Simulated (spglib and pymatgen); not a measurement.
NiH: cubic, a = 3.6773 Å, b = 3.6773 Å, c = 3.6773 Å, α = 90.00°, β = 90.00°, γ = 90.00°.

### Question
Compute d for (-1 0 2) and (2 -1 3) and their interplanar angle.

### Answer
d(-1 0 2) = 1.645 Å, d(2 -1 3) = 0.983 Å, angle between normals 61.4°; both lie in the zone [271].

### Question
Give the spacings of the planes (210) and (3 -2 -1) and the angle between them.

### Answer
d(210) = 1.645 Å, d(3 -2 -1) = 0.983 Å, angle between normals 61.4°; both lie in the zone [-1 2 -7].

### Question
Compute d for (031) and (023) and their interplanar angle.

### Answer
d(031) = 1.163 Å, d(023) = 1.020 Å, angle between normals 37.9°; both lie in the zone [100].

Structure: Materials Project mp-24719, relaxed with DFT. (spglib and pymatgen; tolerance 0.01 Å.)
